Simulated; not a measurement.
KNbO3 in space group P4mm (No. 99; Nb on 1b, K on 1a, O on 1b, O on 2c), LDA in a plane-wave PAW code. The conduction-band minimum lies at Γ, with 1 equivalent valley. Second derivatives d²E/dk² of the lowest band at one valley (eV·Å²), along Cartesian directions:

```json
[
 {"direction": "[100]", "d²E/dk²": "29.61"},
 {"direction": "[010]", "d²E/dk²": "29.61"},
 {"direction": "[001]", "d²E/dk²": "0.9831"},
 {"direction": "[110]", "d²E/dk²": "29.60"},
 {"direction": "[101]", "d²E/dk²": "15.30"},
 {"direction": "[011]", "d²E/dk²": "15.30"}
]
```

Question: Find the principal effective masses, the density-of-states mass and the conductivity mass.

Answer: Off-diagonal terms follow from H_xy = H[110] − (H_xx + H_yy)/2, and m*/mₑ = 7.620 eV·Å² over each eigenvalue: 0.26, 0.26, 7.8. One valley's DOS mass (m₁m₂m₃)^(1/3) = 0.80, conductivity mass 3/(Σ 1/mᵢ) = 0.38 mₑ.

Question: What effective density of states Nc follows at 300 K for parabolic valleys?

Answer: Nc = 2.509e19 × 1 × (0.80)^(3/2) ≈ 1.8e19 cm⁻³.

This is a known high-temperature phase of the composition, computed here at zero pressure and temperature. The LDA relaxation kept the symmetry of its start. At this level the phase is dynamically unstable (imaginary phonons). No spin polarisation was allowed. Spin–orbit coupling is left out wherever it is not named.

Potentials: the later of the program's two PAW sets.

Edges and masses are those of Kohn–Sham bands, whose gap is no quasiparticle gap.
